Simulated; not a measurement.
An input:

Input:
```yaml
crystal:
  lattice:
    - [7.0132547061, 0.0, 0.0]
    - [0.0, 4.271300511, 0.0]
    - [0.0, 0.0, 7.458729694]
  atoms:
    - { symbol: Y, position: [0.9971682443, 0.25, 0.7015801999] }
    - { symbol: Y, position: [0.0028317557, 0.75, 0.2984198001] }
    - { symbol: Y, position: [0.5028317557, 0.75, 0.2015801999] }
    - { symbol: Y, position: [0.4971682443, 0.25, 0.7984198001] }
    - { symbol: Si, position: [0.312936805, 0.25, 0.4120110709] }
    - { symbol: Si, position: [0.687063195, 0.75, 0.5879889291] }
    - { symbol: Si, position: [0.187063195, 0.75, 0.9120110709] }
    - { symbol: Si, position: [0.812936805, 0.25, 0.0879889291] }
    - { symbol: Pt, position: [0.1993640253, 0.25, 0.0844034828] }
    - { symbol: Pt, position: [0.8006359747, 0.75, 0.9155965172] }
    - { symbol: Pt, position: [0.3006359747, 0.75, 0.5844034828] }
    - { symbol: Pt, position: [0.6993640253, 0.25, 0.4155965172] }
kpoints:
  mp_grid: { grid: [6, 10, 6] }
  band_path:
    path:
      - [[0.0, 0.0, 0.0], [0.5, 0.0, 0.0], [0.5, 0.5, 0.0], [0.0, 0.5, 0.0], [0.0, 0.0, 0.0], [0.0, 0.0, 0.5], [0.5, 0.0, 0.5], [0.5, 0.5, 0.5], [0.0, 0.5, 0.5], [0.0, 0.0, 0.5]]  # Γ-X-S-Y-Γ-Z-U-R-T-Z
      - [[0.5, 0.0, 0.0], [0.5, 0.0, 0.5]]  # X-U
      - [[0.0, 0.5, 0.0], [0.0, 0.5, 0.5]]  # Y-T
      - [[0.5, 0.5, 0.0], [0.5, 0.5, 0.5]]  # S-R
    npoints: 9
hamiltonian:
  xc: r2scan
  pseudopotentials: { paw: { folder: ./paw }, kind: paw }
scf:
  n_extra_bands: 24
  convergence: { dr2_threshold: 0.0000000001 }
  occupations: { method: gaussian, width: 0.05 }
checkpoint: { write: metal.run }
output:
  forces: true
  stress: true
  eigenvalues: true
  cutoff_correction: 700 eV
  dos:
    e_range: [-15.0, 12.0]
    de: 0.05
    nscf_kmesh: { grid: [9, 15, 9] }
    projected: { site_lists: { cell: [Pt, Si, Y] } }
```

Task: How many symmetry operations and irreducible k-points will the run report?

Result: 8 operations, 96 of 360 k-points.

Task: With a cutoff of 500 eV, how many plane waves at Γ?

Result: 5665.

It took very roughly 11 core-minutes on shared server cores.

Space group Pnma. The first step of the workflow began from a Materials Project structure, measured or hypothetical; the Crystallography Open Database copy checked does not list it. With Si and Pt taken as one species the cell has the higher symmetry Imma, so it may be an ordered model of a mixed-site phase. Its standing as an ambient phase is unchecked. Symmetry was held in the r²SCAN relaxation; whether a distortion lowers the energy is not shown. The run is not spin-polarised. Spin–orbit coupling is left out wherever it is not named.

Potentials: the earlier of the program's two PAW sets. The files were generated under PBE; for other functionals the program regenerates the frozen cores, and for LDA and PBEsol the local potential too.

The program is a plane-wave DFT code.
